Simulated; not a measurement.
LiBeSb in space group P6_3mc (No. 186; Li on 2a, Be on 2b, Sb on 2b), PBE in a plane-wave PAW code, all energies at zero smearing, with the estimated change up to a 700 eV cutoff added, with one set of potentials and settings (totals compare only within such a set). Cell of 6 atoms (2 Li, 2 Be, 2 Sb): -13565.406 eV.

| element | reference phase | E (eV/atom) |
|---|---|---|
| Li | Fm-3m, 1 atoms in the cell | -204.6902 |
| Be | P6_3/mmc, 2 atoms in the cell | -92.7620 |
| Sb | R-3m, 2 atoms in the cell | -6484.4916 |

Formation energy per atom, worked out: (-13565.406 − 2×(-204.6902) − 2×(-92.7620) − 2×(-6484.4916))/6 = -0.253 eV/atom (-24 kJ per mol of atoms), at 0 K, without zero-point energy or fitted corrections.

The workflow started from a Materials Project entry (that database holds measured and hypothetical structures alike); the Crystallography Open Database files this formula in space group No. 186, but the cells were not matched. Whether it is the stable phase at ambient conditions was not checked. The cell was relaxed with PBE under the symmetry of its start; whether a distortion lowers the energy is not shown. The references are the lowest solids computed at this level, not always the standard phases. Spin–orbit coupling is left out wherever it is not named.

Potentials: the later of the program's two PAW sets.
